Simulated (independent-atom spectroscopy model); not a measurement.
**X-ray reflectivity of TiSi₂ / Co / Ti / CeO₂ / GaN**

Calculated: specular X-ray reflectivity by Parratt recursion with Névot-Croce roughness and Henke factors; no beam divergence or background; θ is the grazing angle of incidence, not 2θ. Photon energy 8047.8 eV; layers from the top.

| layer | density (g/cm³) | thickness (nm) | roughness of its top (nm) |
| --- | --- | --- | --- |
| TiSi₂ | 3.58 | 6.18 | 0.39 |
| Co | 7.72 | 17.3 | 0.57 |
| Ti | 4.14 | 13.9 | 0.34 |
| CeO₂ | 6.81 | 55.2 | 0.42 |
| GaN | 6.15 | substrate | 0.91 |

(θ (°), log₁₀ R): (0.060, -0.01), (0.070, -0.01), (0.080, -0.01), (0.090, -0.02), (0.100, -0.02), (0.110, -0.02), (0.120, -0.02), (0.130, -0.03), (0.140, -0.03), (0.150, -0.03), (0.160, -0.03), (0.170, -0.04), (0.180, -0.04), (0.190, -0.04), (0.200, -0.05), (0.210, -0.05), (0.220, -0.06), (0.230, -0.06), (0.240, -0.07), (0.250, -0.08), (0.260, -0.08), (0.270, -0.09), (0.280, -0.11), (0.290, -0.12), (0.300, -0.14), (0.310, -0.17), (0.320, -0.20), (0.330, -0.23), (0.340, -0.27), (0.350, -0.34), (0.360, -0.44), (0.370, -0.57), (0.380, -0.76), (0.390, -1.00), (0.400, -1.29), (0.410, -1.58), (0.420, -1.86), (0.430, -2.18), (0.440, -2.57), (0.450, -3.14), (0.460, -3.44), (0.470, -3.05), (0.480, -2.90), (0.490, -2.84), (0.500, -2.70), (0.510, -2.48), (0.520, -2.26), (0.530, -2.10), (0.540, -1.98), (0.550, -1.90), (0.560, -1.85), (0.570, -1.87), (0.580, -1.96), (0.590, -2.09), (0.600, -2.26), (0.610, -2.47), (0.620, -2.74), (0.630, -2.85), (0.640, -2.68), (0.650, -2.52)

The reflectivity stays below one half from 0.35° on. Away from its ends the grid shows 2 minima deeper than 0.02 in log₁₀ R, and log₁₀ R is -2.5 at 0.65°.
